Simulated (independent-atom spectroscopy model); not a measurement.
# Pm₂Se₃: electron backscattering and penetration

Material: Pm₂Se₃, density 6.686 g/cm³ (from a DFT-relaxed cell). Monte Carlo simulation with 6000 electron tracks, free-atom Dirac elastic cross sections and the Joy-Luo stopping power; no straggling, secondaries or channelling.

Input settings:

```yaml
task: "sem"
elements: ["Pm", "Se"]
counts: [2, 3]
density: 6.686   # g/cm^3
beam_energy: [15, 30, 50]   # keV
tilt: 0   # deg
```

Beam tilt 0° from the normal.

```
beam (keV)  backscatter coefficient  mean exit energy / beam energy  depth holding 99 % of tracks (nm)  median deposition depth (nm)  radius holding 90 % of exits (nm)
        15                     0.40                            0.73                                890                           270                                490
        30                     0.40                            0.74                               2800                           820                               1500
        50                     0.40                            0.74                               6400                          1900                               3600
```

Run: 2.8 s of CPU time on 1 thread of Intel(R) Xeon(R) Processor @ 2.60GHz (shared host), peak memory 0.87 GiB.
